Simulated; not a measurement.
The cell whose phonons are given is a generated cell of Be: the first start was made by placing the elements on the sites of a structure type, and the end was not matched to a known phase here, so it may be hypothetical. Known forms of Be include space group No. 194.

Phonons of a relaxed structure of Be by density-functional perturbation theory (low response-accuracy setting, no LO–TO term) at Γ and zone-boundary points with q components 0 or ½ of the primitive reciprocal vectors. The numbers are results of PBE (plane waves to 420 eV, PAW, scalar-relativistic), not measurements. Γ-centred k-mesh 26×26×26, Fermi–Dirac smearing 0.05 eV. The values are rounded to 5 cm⁻¹; in metals and narrow-gap cells they move by 10 % and more with mesh and smearing.

```
CELL_PARAMETERS angstrom
      0.00000     1.57876     1.57876
      1.57876     0.00000     1.57876
      1.57876     1.57876     0.00000
ATOMIC_POSITIONS crystal
  Be 0.00000 0.00000 0.00000
```

Space group Fm-3m (No. 225), fcc (Cu type).

```tsv
q	wavenumbers (cm⁻¹; i marks imaginary)
Γ	0 (×3)
L (½, 0, 0)	445 (×2), 625
X (½, ½, 0)	575 (×2), 595
```

Problem. What do these wavenumbers say about the structure?

Solution. No instability shows at these points (nothing beyond 15i cm⁻¹, the threshold used here). Other wavevectors were not sampled, so this does not prove stability.

No spin polarisation in the result.
